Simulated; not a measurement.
With plane-wave PAW PBE, AlBRu₃ in the cubic perovskite structure (Pm-3m) relaxes to a = 4.051 Å. Al has 12 nearest neighbours from 2.86 Å (cuboctahedral); B has 6 nearest neighbours from 2.03 Å (octahedral). Its formation energy from the elements is -0.10 eV/atom, with no fitted shifts.

Electronic character: metallic (no gap). Gap from PBE with spin–orbit coupling: none (metallic).

An equation-of-state fit gives a bulk modulus of 225 GPa.

The start of the workflow was typed in or built on a structure type; neither database checked (COD, Materials Project) lists it. Its standing as an ambient phase is unchecked. The PBE relaxation kept the symmetry of its start; whether a distortion lowers the energy is not shown. No spin polarisation was allowed. The references are the lowest solids computed at this level, not always the standard phases. Scalar-relativistic: spin–orbit coupling is off unless named, which matters more the heavier the elements.

Potentials: the earlier of the program's two PAW sets.
